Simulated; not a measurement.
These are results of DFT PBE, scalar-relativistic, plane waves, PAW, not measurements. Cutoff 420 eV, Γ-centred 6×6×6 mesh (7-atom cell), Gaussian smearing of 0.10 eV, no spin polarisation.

Energies over the elements count from the elements' standard structures at the same level, with no fitted energy shifts.

Q: Suggest a trial structure for a trigonal metal with formula SrAg₄Sb₂, with a formation energy near −0.31 eV/atom and about 24 Å³ per atom, in a cell of 7 atoms. Its symmetry should be R-3m (No. 166).

A: SrAg₄Sb₂, space group R-3m (No. 166). Sr is surrounded by 6 Sb at 3.40 Å and 8 Ag at 3.61–3.77 Å; Ag on its first site has 3 Sb at 2.83 Å, 3 Ag at 2.96 Å, 1 Ag at 3.31 Å, 3 Ag at 3.57 Å and 3 Sr at 3.77 Å; Ag on its second site has 1 Sb at 2.86 Å, 6 Ag at 2.96–3.02 Å, 3 Sb at 3.21 Å, 3 Ag at 3.57 Å and 1 Sr at 3.61 Å; around Sb lie 4 Ag at 2.83–2.86 Å, 3 Ag at 3.21 Å and 3 Sr at 3.40 Å.

```cif
data_structure
_symmetry_space_group_name_H-M 'R-3m:H'
_symmetry_Int_Tables_number 166
_cell_length_a 4.7884
_cell_length_b 4.7884
_cell_length_c 25.3200
_cell_angle_alpha 90.000
_cell_angle_beta 90.000
_cell_angle_gamma 120.000
_cell_volume 502.78
loop_
_atom_site_label
_atom_site_type_symbol
_atom_site_symmetry_multiplicity
_atom_site_Wyckoff_symbol
_atom_site_fract_x
_atom_site_fract_y
_atom_site_fract_z
_atom_site_occupancy
Sr1 Sr 3 a 0.00000 0.00000 0.00000 1
Ag1 Ag 6 c 0.66667 0.33333 0.76794 1
Ag2 Ag 6 c 0.33333 0.66667 0.80928 1
Sb1 Sb 6 c 0.00000 0.00000 0.74460 1
```

| Item | Value |
| --- | --- |
| Volume per atom | 23.94 Å³ |
| Density | 7.56 g/cm³ |
| Energy over the elements | −0.31 eV/atom |
| Gap on the 6×6×6 mesh of the 7-atom cell | 0 eV (a metal) |

The structure comes from a proposed guess, relaxed at this level; another structure or a mixture of phases may lie lower. The answer needn't be unique; the calculation gave this one.

These runs have no spin–orbit coupling, which can matter for Sb. A structure relaxed within its symmetry needn't be a true minimum.

Timing: of two of the runs behind this (PBE cell relaxation; inputs of 7 atoms), the shorter took 28 s of wall time and the longer 87 s, on one thread of AMD EPYC 7R43 (Zen 3). Launch command: `dft run input.yaml --threads 1 --pin off --max-ram 2560MiB --backend cpu --events-out ev --progress --plain --runs-dir out`. The hosts were shared, so the times are rough. The program was a development build.
